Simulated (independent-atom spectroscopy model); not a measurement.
**Ion backscattering of Ba₂ZnReO₆**

Material: Ba₂ZnReO₆, density 7.463 g/cm³ (from a DFT-relaxed cell). Calculated for a thin film: kinematic factor at the mean atomic weight, Rutherford cross section in the laboratory frame with L'Ecuyer screening, area = atoms × cross section. Energy loss, isotope splitting and nuclear resonances are left out, resolution is ideal, and atoms about as light as the ion give no peak.

Input settings:

```yaml
task: "rbs"
elements: ["Ba", "Zn", "Re", "O"]
counts: [2, 1, 1, 6]
density: 7.463   # g/cm^3
ion: "He"
ion_energy: 1.5   # MeV
scattering_angle: 170   # deg
```

Conditions: 1.5 MeV ⁴He ions, scattering angle 170°.

```csv
energy (keV),assignment,relative intensity,kinematic factor,cross section (b/sr)
544,O,5.5,0.3625,0.132
1176,Zn,14.4,0.7840,2.08
1336,Ba,100.0,0.8907,7.22
1377,Re,89.1,0.9182,12.9
```

Question: How do the shares of the listed intensity compare with the atomic fractions?

Answer: Ba: 47.8 % of the intensity, 20.0 % of the atoms; Re: 42.7 % of the intensity, 10.0 % of the atoms; Zn: 6.9 % of the intensity, 10.0 % of the atoms; O: 2.6 % of the intensity, 60.0 % of the atoms. The Rutherford cross section grows roughly as Z².
